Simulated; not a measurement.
# Relaxing HfCo$_{3}$B$_{2}$

Computed with DFT PBEsol, scalar-relativistic, plane waves, PAW. (420 eV cutoff, 12×12×12 k-mesh, Gaussian smearing of 0.10 eV, no spin polarisation)

What was changed: biaxial strain in the a-b plane, c and atoms relaxed: -2.0 %.

Spin–orbit coupling is left out, which can shift energies with elements as heavy as these.

Command:

```bash
dft run input.yaml --threads 1 --pin off --max-ram 2560MiB --backend cpu --events-out ev --progress --plain --runs-dir out
```

Input:

```yaml
crystal:
  lattice:
    - [4.6655757371, 0.0, 0.0]
    - [-2.3327878686, 4.0405071116, 0.0]
    - [0.0, 0.0, 3.0737832583]
  atoms:
    - { symbol: Hf, position: [0.0, 0.0, 0.0] }
    - { symbol: Co, position: [0.5, 0.0, 0.5] }
    - { symbol: Co, position: [0.5, 0.5, 0.5] }
    - { symbol: Co, position: [0.0, 0.5, 0.5] }
    - { symbol: B, position: [0.3333333333, 0.6666666667, 0.0] }
    - { symbol: B, position: [0.6666666667, 0.3333333333, 0.0] }
basis:
  ecutwfc: 420
kpoints:
  mp_grid: { grid: [12, 12, 12] }
hamiltonian:
  xc: pbesol
scf:
  occupations: { method: gaussian, width: 0.1 }
output:
  forces: true
  stress: true
  eigenvalues: true
relax:
  adjacent_minimum: "off"
  f_tol: 0.008
  max_steps: 40
  cell: { stress_tol: 0.015, fix: [a, b, gamma] }
```

F is the free energy. Steps run on the plane waves of an earlier cell, but the last one, and at times one on the way, on a freshly chosen basis, so a repeated geometry can differ a little in energy. The held parts of the cell keep their stress, so P needn't end at zero.

Steps:

```json
{"step": "1", "F − F(1) (eV)": "0.0000", "largest force component (eV/Å)": "0.000", "V (Å³/atom)": "9.657", "P (GPa)": "8.38"}
{"step": "2", "F − F(1) (eV)": "-0.0005", "largest force component (eV/Å)": "0.000", "V (Å³/atom)": "9.673", "P (GPa)": "7.90"}
{"step": "3", "F − F(1) (eV)": "-0.0006", "largest force component (eV/Å)": "0.000", "V (Å³/atom)": "9.685", "P (GPa)": "7.51"}
{"step": "4", "F − F(1) (eV)": "-0.0008", "largest force component (eV/Å)": "0.000", "V (Å³/atom)": "9.685", "P (GPa)": "7.52"}
```

Relaxed structure:

```xyz
6
Lattice="4.6656 0.0000 0.0000 -2.3328 4.0405 0.0000 0.0000 0.0000 3.0825" Properties=species:S:1:pos:R:3 pbc="T T T"
Hf    0.0000    0.0000    0.0000
Co    2.3328    0.0000    1.5413
Co    1.1664    2.0203    1.5413
Co   -1.1664    2.0203    1.5413
B     0.0000    2.6937    0.0000
B     2.3328    1.3468    0.0000
```

Symmetry: P6/mmm, No. 191, hexagonal system. Conventional cell: a = 4.666 Å, b = 4.666 Å, c = 3.083 Å, α = 90.00°, β = 90.00°, γ = 120.00°. Around Hf (site symmetry 6/mmm) lie 6 B at 2.69 Å and 12 Co at 2.80 Å and 2 Hf at 3.08 Å. Co (site symmetry mmm) has 4 B at 2.05 Å and 4 Co at 2.33 Å as nearest neighbours. Around B (site symmetry -6m2) lie 6 Co at 2.05 Å.

The run converged. Time: 98 s on 1 thread of Arm Neoverse V1 (shared host), peak memory 0.58 GiB.